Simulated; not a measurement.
In DFT-r²SCAN+D4 with PAW potentials, VSe₂ in the CdI2 type structure (P-3m1) relaxes to a = 3.410 Å, c = 6.182 Å. Se has 3 nearest neighbours from 2.49 Å (trigonal pyramidal); V has 6 nearest neighbours from 2.49 Å (octahedral). Its formation energy from the elements is -82 kJ/mol of atoms, with no fitted shifts.

Electronic character: metallic (no gap). The magnetic state found is ferromagnetic. The net moment is 0.36 μB per atom.

The workflow started from an entry of the Crystallography Open Database (COD). Whether it is the stable phase at ambient conditions was not checked. The cell was relaxed with r²SCAN+D4 under the symmetry of its start; its stability against distortions is not shown here. The final state is ferromagnetic, the only order run, not a proven ground state. The cell computed holds one magnetic atom, so no antiferromagnetic order was within reach. Other orbital occupations within this spin state were not tried. No Hubbard U is applied. The compound may be a true metal, but semilocal functionals without U, or a wrong spin order, can also close a gap. The references are the lowest solids computed at this level, not always the standard phases. Spin–orbit coupling is left out wherever it is not named.

Potentials: the later of the program's two PAW sets.
